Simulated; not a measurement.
Si in space group Ia-3 (No. 206; Si on 16c) at seven volumes, r²SCAN (plane waves, PAW), atoms relaxed at each in a fixed cubic cell. One row is withheld.

```tsv
V (Å³/atom)	P (GPa)
16.706	10.58
17.257	?
17.808	2.99
18.359	0.00
18.909	-2.54
19.460	-4.70
20.011	-6.55
```

Fit the shown pressures and predict the withheld one.

Third-order Birch–Murnaghan: P = (3/2)B₀(x^(7/2) − x^(5/2))[1 + (3/4)(B′ − 4)(x − 1)] with x = (V₀/V)^(2/3). Least squares on the six rows gives V₀ = 18.360 Å³/atom, B₀ = 91.50 GPa, B′ = 4.29. At V = 17.257, x = 1.0422 and P = 6.48 GPa. The run itself gave 6.46 GPa.

The workflow started from an entry of the Crystallography Open Database (COD), which files this formula under 3 space groups. It is not the phase usual at ambient conditions (space group No. 227). The cell was relaxed with r²SCAN under the symmetry of its start; whether a distortion lowers the energy is not shown.

Potentials: the later of the program's two PAW sets.
